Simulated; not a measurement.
SrVO$_{3}$ (cubic perovskite, space group No. 221) at seven volumes, DFT-r²SCAN with PAW potentials, scaled uniformly. One row is withheld.

```json
[
 {"V (Å³/atom)": "10.310", "P (GPa)": "?"},
 {"V (Å³/atom)": "10.650", "P (GPa)": "13.90"},
 {"V (Å³/atom)": "10.990", "P (GPa)": "6.43"},
 {"V (Å³/atom)": "11.330", "P (GPa)": "0.00"},
 {"V (Å³/atom)": "11.670", "P (GPa)": "-5.46"},
 {"V (Å³/atom)": "12.010", "P (GPa)": "-10.10"},
 {"V (Å³/atom)": "12.349", "P (GPa)": "-14.03"}
]
```

Q: Fit the shown pressures and predict the withheld one.

A: P = (3/2)B₀(x^(7/2) − x^(5/2))[1 + (3/4)(B′ − 4)(x − 1)] with x = (V₀/V)^(2/3). Least squares on the six rows gives V₀ = 11.330 Å³/atom, B₀ = 196 GPa, B′ = 4.34. At V = 10.310, x = 1.0649 and P = 22.70 GPa. The run itself gave 20.50 GPa, well below the fit. So large a miss beside six rows that fit smoothly points to a change of electronic state at the smallest volume, probably to a smaller magnetic moment, which a fit to the other volumes can't foresee.

Space group Pm-3m (cubic perovskite). The r²SCAN relaxation kept the symmetry of its start. The state at the relaxed volume is ferromagnetic, chosen from 3 collinear starts compared on coarse meshes (ties went to the first, and starts can fall back to one state), not a proven ground state. Other orbital occupations within this spin state were not tried. No Hubbard U is applied.

Potentials: the later of the program's two PAW sets.
